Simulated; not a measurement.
From formation energies to a reaction energy: Sn2TeAs2

All numbers below come from an electronic-structure code, DFT PBE, scalar-relativistic, plane waves, PAW. All cells share a 420 eV cutoff and Γ-centred k meshes spaced at most about 0.3 Å⁻¹ (about 0.25 or finer for metals, 2π included). No spin polarisation.

Energies over the elements count from the elements' standard structures at the same level, with no fitted energy shifts. The references include grey tin.

These are static total energies at zero pressure. These runs have no spin–orbit coupling, which can matter for Te. In Sn4As3 R-3m an odd number of electrons in the primitive cell allows no gap without spin; a larger cell or a magnetic state could open one. The reference forms of As and Te are held partly by dispersion forces, which this level lacks.

A trial structure of Sn2TeAs2 (reached from: random cell; relaxed: space group P4mm (No. 99), a = 4.192 Å, c = 7.795 Å) has a formation energy of 0.256 eV/atom. At its composition the lowest mixture among the elements and 10 reference phases computed alike (others may be missing) consists of these:

```
        phase             source  ΔE_f (eV/atom)
   As (solid)            element          -0.001
Sn4As3 (R-3m)                COD          -0.074
 SnTe (Fm-3m)  Materials Project          -0.288
```

The lowest database cell of As (-0.001) lies slightly below the reference, hence the non-zero entry.

Task: Write the balanced decomposition and find its energy per atom, per formula unit and per mole of formula units.

Result: Balancing Sn, Te and As gives 4 Sn2TeAs2 → 5 As + Sn4As3 + 4 SnTe. The left side holds 20 atoms, and the products take 5/20 (As), 7/20 (Sn4As3) and 8/20 (SnTe) of them. The mixture therefore lies at 5/20 × (-0.001) + 7/20 × (-0.074) + 8/20 × (-0.288) = -0.141 eV/atom. The reaction energy is -0.141 − (0.256) = -0.397 eV/atom. Times 5 atoms that is -1.985 eV per Sn2TeAs2, and times 96.485 it is -192 kJ per mole of Sn2TeAs2. Decomposition is downhill, so the trial structure is unstable against this mixture.
